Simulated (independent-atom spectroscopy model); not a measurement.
# La₃Fe₄AgO₁₂: ion backscattering

Material: La₃Fe₄AgO₁₂, density 6.404 g/cm³ (from a DFT-relaxed cell). Simulated ion backscattering from a thin film (Rutherford cross sections with L'Ecuyer screening, mean atomic weights, no energy loss or resonances); ideal resolution, and atoms about as light as the ion give no peak.

Input settings:

```yaml
task: "rbs"
elements: ["La", "Fe", "Ag", "O"]
counts: [3, 4, 1, 12]
density: 6.404   # g/cm^3
ion: "H"
ion_energy: 0.3   # MeV
scattering_angle: 170   # deg
```

Conditions: 0.3 MeV ¹H ions, scattering angle 170°.

```csv
energy (keV),assignment,relative intensity,kinematic factor,cross section (b/sr)
233.6,O,8.1,0.7786,0.926
279.3,Fe,28.4,0.9309,9.75
289.1,Ag,22.9,0.9636,31.4
291.5,La,100.0,0.9716,45.8
```
